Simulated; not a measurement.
Relaxed-ion elastic tensor of K2S (anti-fluorite, Fm-3m) in GPa (Voigt order), r²SCAN (plane waves, PAW); density 1.80 g/cm³, 33.85 Å³ per atom.

|  | 1 | 2 | 3 | 4 | 5 | 6 |
|---|---|---|---|---|---|---|
| 1 | 35.2 | 12.7 | 12.7 | 0.0 | 0.0 | 0.0 |
| 2 | 12.7 | 35.2 | 12.7 | 0.0 | 0.0 | 0.0 |
| 3 | 12.7 | 12.7 | 35.2 | 0.0 | 0.0 | 0.0 |
| 4 | 0.0 | 0.0 | 0.0 | 9.0 | 0.0 | 0.0 |
| 5 | 0.0 | 0.0 | 0.0 | 0.0 | 9.0 | 0.0 |
| 6 | 0.0 | 0.0 | 0.0 | 0.0 | 0.0 | 9.0 |

Is the crystal mechanically stable?

Yes: the smallest eigenvalue of C is 9.0 GPa.

Work out the Voigt, Reuss and Hill averages.

K_V = 20.2, K_R = 20.2, K_H = 20.2; G_V = 9.9, G_R = 9.8, G_H = 9.8 GPa.

Give Young's modulus, Poisson's ratio, Pugh's ratio and the universal anisotropy index.

E = 9KG/(3K + G) = 25.4 GPa; ν = 0.29; K/G = 2.05 (ductile by the Pugh limit of 1.75); A_U = 5G_V/G_R + K_V/K_R − 6 = 0.06.

Estimate the sound speeds and the Debye temperature.

v_l = √((K + 4G/3)/ρ) = 4300 m/s, v_t = √(G/ρ) = 2330 m/s, mean 2600 m/s; Θ = (h/k)(3n/4πV)^(1/3) v_m = 240 K.

Give the Zener ratio and Young's modulus along [100], [110] and [111].

A = 2C44/(C11 − C12) = 0.79; 1/E = S11 − 2(S11 − S12 − S44/2)Γ with Γ = 0, 1/4, 1/3 gives 28.5, 24.5, 23.4 GPa.

Solve the Christoffel equation for the three sound speeds along [100], [110], [111].

Eigenvalues of C_ijkl n_j n_l equal ρv². In km/s, slowest first: [100] 2.23, 2.23, 4.42; [110] 2.23, 2.50, 4.27; [111] 2.41, 2.41, 4.22.

The r²SCAN relaxation kept the symmetry of its start; of distortions, only those at the zone centre were tested.

Potentials: the later of the program's two PAW sets.
